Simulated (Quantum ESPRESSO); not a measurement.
Field gradients of Be(HO)2 from the PAW reconstruction of the field gradient on a scalar-relativistic PBE ground state (a modified build of Quantum ESPRESSO, JTH datasets). The input of pw.x:

```
&CONTROL
  calculation = 'scf'
  prefix = 'x'
  pseudo_dir = './pseudo'
  outdir = './out'
  tprnfor = .true.
/
&SYSTEM
  ibrav = 0
  nat = 20
  ntyp = 3
  ecutwfc = 60
  ecutrho = 240
  occupations = 'fixed'
  nbnd = 40
/
&ELECTRONS
  conv_thr = 1e-11
/
ATOMIC_SPECIES
Be 9.012 Be.GGA_PBE-JTH.UPF
H 1.008 H.GGA_PBE-JTH.UPF
O 15.999 O.GGA_PBE-JTH.UPF
CELL_PARAMETERS angstrom
    4.465240000000     0.000000000000     0.000000000000
    0.000000000000     4.611340000000     0.000000000000
    0.000000000000     0.000000000000     6.958530000000
ATOMIC_POSITIONS crystal
Be     0.958670000000     0.193160000000     0.872970000000
Be     0.541330000000     0.806840000000     0.372970000000
Be     0.458670000000     0.306840000000     0.127030000000
Be     0.041330000000     0.693160000000     0.627030000000
H      0.725720000000     0.594380000000     0.922630000000
H      0.774280000000     0.405620000000     0.422630000000
H      0.225720000000     0.905620000000     0.077370000000
H      0.274280000000     0.094380000000     0.577370000000
H      0.640560000000     0.912610000000     0.714230000000
H      0.859440000000     0.087390000000     0.214230000000
H      0.140560000000     0.587390000000     0.285770000000
H      0.359440000000     0.412610000000     0.785770000000
O      0.825010000000     0.609520000000     0.445120000000
O      0.674990000000     0.390480000000     0.945120000000
O      0.325010000000     0.890480000000     0.554880000000
O      0.174990000000     0.109520000000     0.054880000000
O      0.839620000000     0.897290000000     0.773400000000
O      0.660380000000     0.102710000000     0.273400000000
O      0.339620000000     0.602710000000     0.226600000000
O      0.160380000000     0.397290000000     0.726600000000
K_POINTS automatic
5 5 4 0 0 0
```
The geometry is a computed Materials Project entry, not a measured one. It is Be(HO)2 in P2₁2₁2₁; whether this form has been observed was not checked. Stability against distortions was not tested. Forces on the atoms reach 0.31 eV/Å at this level.

Vzz is the sum of three terms, each taken along its main axis: the smooth valence density, the ions (nucleus and frozen core) with the augmentation charges of all other spheres, and the all-electron minus smooth density in the atom's own sphere. The split hangs on the datasets.  Cores are frozen. Against all-electron runs on small test molecules, this scheme's |Vzz| missed by −3 to +1 % on H, −2 to +6 % on O.

| site | smooth valence density | ions and other spheres | own sphere | Vzz (a.u.) |
|---|---|---|---|---|
| H1 (atoms 5, 6, 7, 8) | -1.477 | 1.847 | ___ | ___ |
| H2 (atoms 9, 10, 11, 12) | -1.533 | 1.893 | ___ | ___ |
| O1 (atoms 13, 14, 15, 16) | 0.070 | 0.179 | ___ | ___ |
| O2 (atoms 17, 18, 19, 20) | 0.082 | 0.161 | ___ | ___ |

Problem. Some entries are withheld; supply them.

Solution. 
- H1 (atoms 5, 6, 7, 8), own sphere: -0.005
- H1 (atoms 5, 6, 7, 8), Vzz (a.u.): 0.366
- H2 (atoms 9, 10, 11, 12), own sphere: -0.005
- H2 (atoms 9, 10, 11, 12), Vzz (a.u.): 0.356
- O1 (atoms 13, 14, 15, 16), own sphere: 0.766
- O1 (atoms 13, 14, 15, 16), Vzz (a.u.): 1.015
- O2 (atoms 17, 18, 19, 20), own sphere: 0.748
- O2 (atoms 17, 18, 19, 20), Vzz (a.u.): 0.992
